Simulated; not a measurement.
Here is the system:

AlN:
```cif
data_Al2N2
_chemical_formula_sum 'Al2 N2'
_space_group_name_H-M_alt 'P63mc'
_space_group_IT_number 186
_space_group_name_Hall 'P 6c -2c'
_cell_length_a 3.11384
_cell_length_b 3.11384
_cell_length_c 4.98357
_cell_angle_alpha 90.000
_cell_angle_beta 90.000
_cell_angle_gamma 120.000
loop_
_atom_site_label
_atom_site_type_symbol
_atom_site_symmetry_multiplicity
_atom_site_Wyckoff_symbol
_atom_site_fract_x
_atom_site_fract_y
_atom_site_fract_z
_atom_site_occupancy
Al1 Al 2 b 0.66667 0.33333 0.00359 1
N1 N 2 b 0.33333 0.66667 0.12161 1
```

This is the PBEsol-relaxed structure.

**Question.** All from DFT-PBEsol with PAW potentials, unless another level is named. Estimate the electronic dielectric constant ε∞ (DFPT).

**Answer.** 4.50 (xx = yy), 4.73 (zz).

**Question.** And the largest static χ(2) component?

**Answer.** 8.8 pm/V.

Space group P6_3mc (wurtzite). Symmetry was held in the PBEsol relaxation.

Potentials: the later of the program's two PAW sets.
